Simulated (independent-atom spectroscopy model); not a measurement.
Calculated: specular X-ray reflectivity by Parratt recursion with Névot-Croce roughness and Henke factors; no beam divergence or background; θ is the grazing angle of incidence, not 2θ. Photon energy 10000 eV (λ = 1.2398 Å).

Question: A film of SiO₂ lies on Al₂O₃ (density 3.95 g/cm³, roughness 0.47 nm). What thickness, density and surface roughness give this curve?

```
θ (°)  log₁₀ R
  0.1     0.00
 0.15    -0.01
  0.2    -0.01
 0.25    -0.83
  0.3    -1.65
 0.35    -2.28
  0.4    -2.92
 0.45    -3.78
  0.5    -6.16
 0.55    -4.20
  0.6    -3.80
 0.65    -3.64
  0.7    -3.58
 0.75    -3.58
  0.8    -3.61
 0.85    -3.67
  0.9    -3.75
 0.95    -3.86
    1    -3.98
 1.05    -4.13
  1.1    -4.30
 1.15    -4.50
  1.2    -4.73
 1.25    -5.02
  1.3    -5.37
 1.35    -5.85
  1.4    -6.46
 1.45    -6.47
  1.5    -6.07
 1.55    -5.81
  1.6    -5.67
 1.65    -5.59
  1.7    -5.56
 1.75    -5.57
  1.8    -5.60
 1.85    -5.66
  1.9    -5.75
 1.95    -5.85
    2    -5.99
 2.05    -6.14
  2.1    -6.33
 2.15    -6.54
  2.2    -6.79
 2.25    -7.08
  2.3    -7.37
 2.35    -7.58
  2.4    -7.59
 2.45    -7.49
  2.5    -7.39
 2.55    -7.32
  2.6    -7.28
 2.65    -7.28
  2.7    -7.31
 2.75    -7.36
  2.8    -7.43
 2.85    -7.53
  2.9    -7.64
 2.95    -7.77
    3    -7.93
 3.05    -8.10
```

Answer: The curve was made with thickness 3.77 nm, density 2.01 g/cm³ and roughness 0.39 nm. In a fit the fringe spacing fixes the thickness, the fringe contrast the density (the film is lighter than the substrate, whose critical angle can dominate), and the decay at high angle the roughness. Three successive clear minima on this grid, from 0.5° to 2.4°, give λ/(2Δsin θ) ≈ 3.7 nm without a refraction correction.
